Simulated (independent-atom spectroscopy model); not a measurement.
Simulated ion backscattering from a thin film (Rutherford cross sections with L'Ecuyer screening, mean atomic weights, no energy loss or resonances); ideal resolution, and atoms about as light as the ion give no peak. Conditions: 2 MeV ⁴He ions, scattering angle 170°.

Problem. Every element of the compound shows at least one peak. Which elements are present, and in what ratio?

```tsv
energy (keV)	relative intensity
1617	45.4
1680	100.0
```

In this model the signal per atom, relative to the largest, is 0.680 for the peak at 1617, 1.00 for the peak at 1680.

Solution. Zr₃As₂. Assignments: 1617 As, 1680 Zr. Intensity over signal per atom gives As 45.4/0.680 ≈ 67, Zr 100.0/1.00 ≈ 100, in the ratio 2 : 3.
